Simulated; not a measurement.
Ba2ZnN2, in the lowest of the structures calculated here: I4/mmm (No. 139), tI10; a = 4.124 Å, b = 4.124 Å, c = 12.794 Å, α = 90.00°, β = 90.00°, γ = 90.00°; Ba 4e (0.000, 0.000, 0.345); Zn 2a (0.000, 0.000, 0.000); N 4e (0.000, 0.000, 0.142). Calculation: PBEsol (plane waves to 420 eV, PAW, scalar-relativistic). Element references, the lowest calculated here: Ba (Im-3m), Zn (P6₃/mmc), N (Pa-3); gases are represented by their molecular solids.

**Question.** What is the computed formation energy of this I4/mmm form of Ba2ZnN2 from the elements (PBEsol)?

**Answer.** -0.53 eV/atom.

Static energies, no anion corrections, no zero-point energy. Values are rounded to 0.01 eV/atom. The compounds carry no spin polarisation.
